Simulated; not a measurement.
Level: r2SCAN, no spin polarisation; 500 eV; 4×4×4 (shifted by 0, 0.5, 0 steps) mesh; fermi-dirac occupations (width 0.0235 eV); the program, fixed geometry.

Computed maps in the lattice plane spanned by b (left to right, 5.05 Å, 15 points from zero) and c (bottom to top, 5.00 Å, 15 points from zero), 91° apart, at height 0.481 along a. The fields are smooth PAW ones with compensation charges, not the true ones near nuclei.

Valence density. Digits on a logarithmic scale: 0 up to 0.03 e/Å³, each further digit a factor of 1.6, 9 from 1.3 e/Å³ up:
```
223579999974322
223478999864322
333457888753333
654445666543455
886544444434578
998643333345799
999743333345899
999743333346899
998643333345799
987533333334689
665333444333456
433345666543334
333357898753323
223479999864322
223579999974322
```

Q: The cell is La$_{3}$In. Which atoms lie within 0.2 Å of this plane, and where (fractions of b and c)?

A: La at (0.98, 0.49), La at (0.46, 0.97). The whole cell:
```xyz
4
Lattice="5.0607 0.0495 0.0002 0.0495 5.0528 -0.0231 0.0002 -0.0231 5.0027" Properties=species:S:1:pos:R:3 pbc="T T T"
La    4.9005    2.5078    2.6651
La    2.4841    4.9723    2.4316
La    2.4674    2.3381    4.8476
In    0.1284    4.9744    0.1902
```

Origin: a known structure type with other elements, at an estimated volume, so it need not be a known compound. Caveats: many states at the Fermi level without spin polarisation, so a magnetic state may lie lower; the k mesh is coarse if the cell is a metal; f levels without a U or exact exchange are poorly placed.

The run behind this (4 atoms in its input) needed 47 s of wall time on one thread (processor not recorded). The program was a development build.
